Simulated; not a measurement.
Consider the following.

GaNi3C:
```cif
data_CGaNi3
_chemical_formula_sum 'Ga1 C1 Ni3'
_space_group_name_H-M_alt 'P 1'
_space_group_IT_number 1
_cell_length_a 3.74649
_cell_length_b 3.74649
_cell_length_c 3.74649
_cell_angle_alpha 90.000
_cell_angle_beta 90.000
_cell_angle_gamma 90.000
loop_
_space_group_symop_operation_xyz
  'x, y, z'
loop_
_atom_site_label
_atom_site_type_symbol
_atom_site_fract_x
_atom_site_fract_y
_atom_site_fract_z
_atom_site_occupancy
Ga1 Ga 0.00000 0.00000 0.00000 1
C1 C 0.50000 0.50000 0.50000 1
Ni1 Ni 0.00000 0.50000 0.50000 1
Ni2 Ni 0.50000 0.50000 0.00000 1
Ni3 Ni 0.50000 0.00000 0.50000 1
```

This is the r²SCAN-relaxed structure.

**Question.** All from r²SCAN (plane waves, PAW), unless another level is named. Predict the electronic character.

**Answer.** metallic (no gap).

**Question.** What about the density of states at the Fermi level?

**Answer.** 0.43 states/eV per atom (mean over ±0.08 eV).

**Question.** Next, the gap with spin–orbit coupling?

**Answer.** none (metallic).

Space group Pm-3m (anti-perovskite). The cell is a constructed one: a structure type filled with these elements; the Crystallography Open Database copy checked does not list it. Its standing as an ambient phase is unchecked. The cell was relaxed with r²SCAN under the symmetry of its start; its stability against distortions is not shown here. The workflow began spin-polarised and lost its moments. Scalar-relativistic: spin–orbit coupling is off unless named, which matters more the heavier the elements.

Potentials: the earlier of the program's two PAW sets. The files were generated under PBE; for other functionals the program regenerates the frozen cores, and for LDA and PBEsol the local potential too.
